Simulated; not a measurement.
A starting guess for GaSb:

```yaml
crystal:
  lattice:
    - [0.00000, 3.06622, 3.06622]
    - [3.06622, 0.00000, 3.06622]
    - [3.06622, 3.06622, 0.00000]
  atoms:
    - { symbol: Sb, position: [0.75000, 0.75000, 0.75000] }
    - { symbol: Ga, position: [0.00000, 0.00000, 0.00000] }
```

Problem. What pressure does DFT-PBE with PAW potentials find here?

Solution. 2.0 GPa.

Problem. Cell and atoms are relaxed under the start's symmetry. What changes?

Solution. The volume grows by 4.2 % and the energy changes by -7 meV/atom; space group F-43m. Structure at the end of this first relaxation, on a coarse k-mesh:
```yaml
crystal:
  lattice:
    - [0.00000, 3.10870, 3.10870]
    - [3.10870, 0.00000, 3.10870]
    - [3.10870, 3.10870, 0.00000]
  atoms:
    - { symbol: Sb, position: [0.75000, 0.75000, 0.75000] }
    - { symbol: Ga, position: [0.00000, 0.00000, 0.00000] }
```

The PBE relaxation kept the symmetry of its start. Scalar-relativistic: spin–orbit coupling is off unless named, which matters more the heavier the elements.

Potentials: the later of the program's two PAW sets.
